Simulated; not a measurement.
AlBN₂:
Space group I-42d (No. 122); a = 4.0875 Å, b = 4.0875 Å, c = 7.6172 Å, α = 90.00°, β = 90.00°, γ = 90.00°

| atom | site | symmetry | x | y | z |
|---|---|---|---|---|---|
| Al | 4a | -4.. | 0.0000 | 0.0000 | 0.0000 |
| B | 4b | -4.. | 0.0000 | 0.0000 | 0.5000 |
| N | 8d | .2. | 0.2500 | 0.1931 | 0.3750 |
(The calculation used a cell of 8 atoms; values per cell refer to that cell.)

Relaxed with PBEsol.

Which orbitals make up the states near the band edges in DFT-PBEsol with PAW potentials?

Top 1 eV of the valence band: N 2p 88 %, Al 3p 6 %. Bottom 1 eV of the conduction band: Al 3p 51 %, N 2s 17 %, B 2p 16 %, N 2p 6 %, outside the projected shells 10 %. Projections are on Löwdin-orthogonalised atomic valence shells; empty p or d shells of many metals are not among them.

Tabulate the density of states.

States/eV per cell of 8 atoms, in 0.25 eV bins, energy from the valence-band maximum.

```
E (eV)  total  N 2p  Al 3p  B 2p
------  -----  ----  -----  ----
-7.85    2.85  1.73   0.20  0.29
-7.60    2.20  1.34   0.12  0.25
-7.35    1.72  1.04   0.09  0.21
-7.10    2.11  1.32   0.09  0.25
-6.85    2.06  1.26   0.11  0.31
-6.60    2.65  1.62   0.14  0.43
-6.35    2.64  1.60   0.16  0.46
-6.10    3.09  1.87   0.23  0.61
-5.85    2.31  1.41   0.17  0.42
-5.60    1.83  1.12   0.13  0.30
-5.35    2.67  1.69   0.19  0.45
-5.10    2.88  1.86   0.21  0.51
-4.85    2.18  1.44   0.15  0.40
-4.60    2.95  1.94   0.17  0.50
-4.35    2.61  1.73   0.14  0.44
-4.10    2.15  1.43   0.13  0.35
-3.85    3.76  2.53   0.23  0.61
-3.60    2.71  1.87   0.16  0.38
-3.35    3.83  2.67   0.23  0.56
-3.10    3.14  2.22   0.19  0.46
-2.85    4.02  2.88   0.27  0.52
-2.60    3.31  2.39   0.33  0.35
-2.35    3.43  2.56   0.33  0.35
-2.10    3.20  2.46   0.24  0.32
-1.85    2.98  2.35   0.22  0.24
-1.60    4.18  3.36   0.38  0.21
-1.35    3.91  3.23   0.33  0.17
-1.10    4.08  3.42   0.33  0.18
-0.85    4.87  4.20   0.33  0.18
-0.60    5.22  4.63   0.32  0.15
-0.35    2.21  2.00   0.09  0.08
-0.10    0.53  0.48   0.01  0.02
0.15     0.00  0.00   0.00  0.00
0.40     0.00  0.00   0.00  0.00
0.65     0.00  0.00   0.00  0.00
0.90     0.00  0.00   0.00  0.00
1.15     0.00  0.00   0.00  0.00
1.40     0.00  0.00   0.00  0.00
1.65     0.00  0.00   0.00  0.00
1.90     0.00  0.00   0.00  0.00
2.15     0.00  0.00   0.00  0.00
2.40     0.00  0.00   0.00  0.00
2.65     0.00  0.00   0.00  0.00
2.90     0.04  0.00   0.02  0.01
3.15     0.08  0.00   0.04  0.01
3.40     0.10  0.01   0.05  0.02
3.65     0.13  0.01   0.07  0.02
3.90     0.23  0.02   0.11  0.04
4.15     0.43  0.03   0.19  0.07
4.40     0.56  0.05   0.24  0.09
4.65     0.72  0.07   0.30  0.11
4.90     0.81  0.09   0.34  0.13
5.15     1.00  0.12   0.41  0.15
5.40     1.24  0.17   0.51  0.18
5.65     1.58  0.24   0.65  0.21
5.90     1.95  0.30   0.76  0.22
6.15     2.20  0.35   0.88  0.23
6.40     2.93  0.47   1.17  0.30
6.65     3.65  0.63   1.46  0.33
6.90     2.28  0.42   0.84  0.20
7.15     1.96  0.39   0.64  0.20
7.40     2.94  0.56   0.82  0.35
```

The start of the workflow was typed in or built on a structure type; neither database checked (COD, Materials Project) lists it. Its standing as an ambient phase is unchecked. Symmetry was held in the PBEsol relaxation; of distortions, only those at the zone centre were tested.

Potentials: the earlier of the program's two PAW sets. The files were generated under PBE; for other functionals the program regenerates the frozen cores, and for LDA and PBEsol the local potential too.
